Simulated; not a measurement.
MgO (CsCl type, Pm-3m) under volume change, PBEsol (plane waves, PAW), scaled uniformly.

```
V (Å³/atom)  E − E(relaxed) (meV/atom)  P (GPa)  gap on the k-mesh (eV)
-----------  -------------------------  -------  ----------------------
8.310                             40.0    16.90                    3.38
8.584                             16.9    10.38                    3.06
8.858                              4.0     4.80                    2.75
9.132                              0.0     0.02                    2.47
9.406                              3.5    -4.09                    2.21
9.680                             13.6    -7.61                    1.97
9.954                             29.3   -10.65                    1.75
```

What does a third-order Birch–Murnaghan fit give for V₀, B₀ and B′?

V₀ = 9.13 Å³/atom, B₀ = 147 GPa, B′ = 4.1.

How does the gap respond to pressure near equilibrium?

dE_g/d ln V ≈ -9.0 eV, so dE_g/dP = −(dE_g/d ln V)/B₀ ≈ 61 meV/GPa (for the gap sampled on this mesh).

This is a known high-pressure phase of the composition, computed here at zero pressure and temperature. The PBEsol relaxation kept the symmetry of its start. At this level the phase is dynamically unstable (imaginary phonons).

Potentials: the earlier of the program's two PAW sets. The files were generated under PBE; for other functionals the program regenerates the frozen cores, and for LDA and PBEsol the local potential too.
